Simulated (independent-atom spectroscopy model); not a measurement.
## B₃Ru₇: microprobe k-ratios

Material: B₃Ru₇, density 10.801 g/cm³ (from a DFT-relaxed cell). Simulated microprobe data: single-scattering Monte Carlo (8000 tracks, Dirac elastic cross sections, Joy-Luo stopping), k-ratios against notional pure-element standards, absorption on the way out, no fluorescence or Coster-Kronig feeding. H to Be give no line. Absorption of lines under 1 keV comes from tables that are poor there, so their k-ratios are uncertain by tens of per cent; lines near an edge of the matrix are ill-defined too.

Beam 10 keV at normal incidence, take-off angle 52.5°.

```
 line  mass share (%)  k-ratio  k / mass fraction  escaping fraction  mean depth (nm)
 B Kα             4.4   0.0621               1.42               0.58               94
Ru Lα            95.6    0.937               0.98               0.94               74
```

Run: 0.50 s of CPU time on 1 thread of Intel(R) Xeon(R) Processor @ 2.60GHz (shared host), peak memory 0.87 GiB. The time includes the standards where they had not yet been cached.
